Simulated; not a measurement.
## Is this Sr₂B₃ stable against decomposition?

Theory: DFT PBE, scalar-relativistic, plane waves, PAW. Settings: cutoff 420 eV, Γ-centred meshes spaced at most about 0.3 Å⁻¹, and about 0.25 Å⁻¹ or finer for metals (2π included), Gaussian smearing. No spin polarisation.

The zero of energy is the elements' standard structures at the same level; no fitted shifts are applied.

All energies are static (0 K, no zero-point motion).

The competitors are the elements and 1 reference phase of this chemical system (from databases or known types: SrB6), relaxed at the same level; other known phases may be missing.

The candidate was reached from: Ni3S2 type (R32).

```cif
data_structure
_symmetry_space_group_name_H-M 'R32:H'
_symmetry_Int_Tables_number 155
_cell_length_a 6.1932
_cell_length_b 6.1932
_cell_length_c 10.7864
_cell_angle_alpha 90.000
_cell_angle_beta 90.000
_cell_angle_gamma 120.000
_cell_volume 358.29
loop_
_atom_site_label
_atom_site_type_symbol
_atom_site_symmetry_multiplicity
_atom_site_Wyckoff_symbol
_atom_site_fract_x
_atom_site_fract_y
_atom_site_fract_z
_atom_site_occupancy
Sr1 Sr 6 c 0.33333 0.66667 0.89893 1
B1 B 9 e 0.18076 0.66667 0.16667 1
```

**Question.** Into what would it decompose?

**Answer.** Its formation energy is 0.400 eV/atom. The lowest competing mixture at this composition is this:

| phase | space group | source | share of atoms | ΔE_f (eV/atom) |
| --- | --- | --- | --- | --- |
| Sr | - | element | 0.3000 | 0.000 |
| SrB6 | Pm-3m (No. 221) | Materials Project | 0.7000 | -0.453 |

The mixture lies at -0.317 eV/atom, and the candidate lies 0.72 eV/atom above it. The candidate matches no cell in the subsets of the Crystallography Open Database and the Materials Project at hand. A phase this far over the hull is unlikely to be made. It holds B–B units of three or more atoms (shortest 1.64 Å).
